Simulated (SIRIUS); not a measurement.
Input and output of a self-consistent single point for TiO₂ (I4_1/amd, 6 atoms in the cell; from Materials Project mp-390, lattice scaled a little) (SIRIUS).

Computed with PW91, PseudoDojo 0.5 standard norm-conserving PBE (tails mended) pseudopotentials (plane waves; SIRIUS).

```xyz
6
Lattice="-1.8758 1.8758 4.7681 1.8758 -1.8758 4.7681 1.8758 1.8758 -4.7681" Properties=species:S:1:pos:R:3 pbc="T T T"
Ti     0.0000     0.0000     0.0000
Ti     0.0000     1.8758     2.3840
O      0.0000     1.8758     4.3595
O      0.0000     0.0000     1.9754
O      0.0000     0.0000     7.5608
O      0.0000     1.8758     0.4086
```

Reference input (self-consistent single point, DFT, PBE, plane waves, PseudoDojo 0.5 standard norm-conserving PBE (tails mended) pseudopotentials): parameters.ngridk = 6 6 6; parameters.xc_functionals = [XC_GGA_X_PBE, XC_GGA_C_PBE]; parameters.gk_cutoff = 9.165 1/bohr; parameters.pw_cutoff = 18.331 1/bohr; parameters.smearing = fermi_dirac; parameters.smearing_width = 0.000734986 Ha; potentials = PseudoDojo 0.5 standard norm-conserving PBE (tails mended) pseudopotentials; parameters.electronic_structure_method = pseudopotential; parameters.num_bands = 29; parameters.num_mag_dims = 0; parameters.num_dft_iter = 100; parameters.energy_tol = 1e-07 Ha. This run's input differs from it in these lines:

```diff
@@ -13,3 +13,3 @@
     "electronic_structure_method": "pseudopotential",
-    "xc_functionals": ["XC_GGA_X_PBE", "XC_GGA_C_PBE"],
+    "xc_functionals": ["XC_GGA_X_PW91", "XC_GGA_C_PW91"],
     "gk_cutoff": 9.165,
```

Log, with long lists cut:

```
[find] density tolerance         : 1e-06
[find] total energy tolerance    : 1e-07
[find] iter_solver_tol (initial) : 0.01
[find] iter_solver_tol (target)  : 1e-13
[find] num_dft_iter              : 100
Charges and magnetic moments
--------------------------------------------------------------------------------
total charge          : 48.000000
[find] | SCF iteration   0 out of 100|
[diagonalize] iterative solver tolerance (occupied, empty): 0.01 0.01
[diagonalize] average number of iterations: 1
[find] Charges and magnetic moments
[find] total charge          : 48.000000
[find] Energy
[find] smearing (-TS)                 :       0.00000000
   [... lines left out ...]

[find] Charges and magnetic moments
[find] total charge          : 48.000000
[find] Energy
[find] smearing (-TS)                 :       0.00000000
[find] Total energy                   :    -185.39598910 (Ha),    -370.79197819 (Ry)
[find] Free energy (E-TS)             :    -185.39598910 (Ha),    -370.79197819 (Ry)
[find] band gap (eV)                  :       2.26692825
[find] Efermi                         :       0.32006749
[find] iteration : 25, RMS (target) : 6.9792e-07 (1.0000e-06) , energy difference (target) : -4.7180e-12 (1.0000e-07)
[find] bands are converged : true
[find] iterative solver converged : true
[find] converged after 26 SCF iterations!
[find] Charges and magnetic moments
[find] total charge          : 48.000000
[find] Energy
[find] smearing (-TS)                 :       0.00000000
[find] Total energy                   :    -185.39598910 (Ha),    -370.79197819 (Ry)
[find] Free energy (E-TS)             :    -185.39598910 (Ha),    -370.79197819 (Ry)
[find] band gap (eV)                  :       2.26692825
[find] Efermi                         :       0.32006749
[ground_state] === stress tensor components [kbar] ===
[ground_state] === stress_total ===
[ground_state]   -80.765498    0.000000    0.000000
[ground_state]     0.000000  -80.765498    0.000000
[ground_state]     0.000000    0.000000  -84.038798
[ground_state] ==== total Forces in Ha/bohr =====
[ground_state] atom:    0, force:      -0.0000000     -0.0000000      0.0000000
[ground_state] atom:    1, force:      -0.0000000      0.0000000     -0.0000000
[ground_state] atom:    2, force:      -0.0000000      0.0000000      0.0031209
[ground_state] atom:    3, force:       0.0000000     -0.0000000      0.0031209
[ground_state] atom:    4, force:      -0.0000000     -0.0000000     -0.0031209
[ground_state] atom:    5, force:       0.0000000      0.0000000     -0.0031209
```

The run converged in 26 iterations. SIRIUS prints the stress tensor with tension positive. Against the reference run the pressure goes from 8.58 to 8.19 GPa, the largest force goes from 0.168 to 0.160 eV/Å and the gap on the mesh moves little (2.270 to 2.267 eV).

The potentials were made for another functional than the one used. The structure comes from a collection of computed structures, made at another level of theory; the collection holds predicted forms beside known ones. Its lattice was then scaled.

Cost on one core: about 4 core-minutes (a rough figure).

The gap that the log prints is read on the run's mesh, which can miss the band edges or a crossing.

“Tails mended”: in these copies of the files the far tail of each local potential was reset to the Coulomb form.
